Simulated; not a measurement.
According to LDA (plane waves, PAW), MoN in the NiAs type structure (P6_3/mmc) relaxes to a = 2.815 Å, c = 5.607 Å. Mo has 6 nearest neighbours from 2.15 Å (octahedral); N has 6 nearest neighbours from 2.15 Å (trigonal prismatic). Against the elements it lies at -0.77 eV/atom, with no fitted shifts.

Electronic character: metallic (no gap).

An equation-of-state fit gives a bulk modulus of 397 GPa. The relaxed-ion elastic constants in GPa are C11 = 647, C12 = 236, C13 = 254, C33 = 863, C44 = 313. The elastic constants imply a Debye temperature near 805 K. The highest mode at Γ lies at 651 cm⁻¹.

The first step of the workflow began from a Materials Project structure, measured or hypothetical; the Crystallography Open Database copy checked does not list it. COD files the formula under space group No. 186, so this cell is another polymorph or a model. Whether it is the stable phase at ambient conditions was not checked. The LDA relaxation kept the symmetry of its start; of distortions, only those at the zone centre were tested. No spin polarisation was allowed. As this level gives no gap, shear constants depend on the k-mesh and smearing (Fermi–Dirac, 0.1 eV here). As this level gives no gap, phonon frequencies hold no LO–TO term and depend on the k-mesh and smearing (Fermi–Dirac, 0.1 eV here). On the denser mesh and wider smearing of the elastic run this cell carries a stress of 0.4 GPa. The references are the lowest solids computed at this level, not always the standard phases (solids in place of the gases). Spin–orbit coupling is left out wherever it is not named.

Potentials: the earlier of the program's two PAW sets. The files were generated under PBE; for other functionals the program regenerates the frozen cores, and for LDA and PBEsol the local potential too.
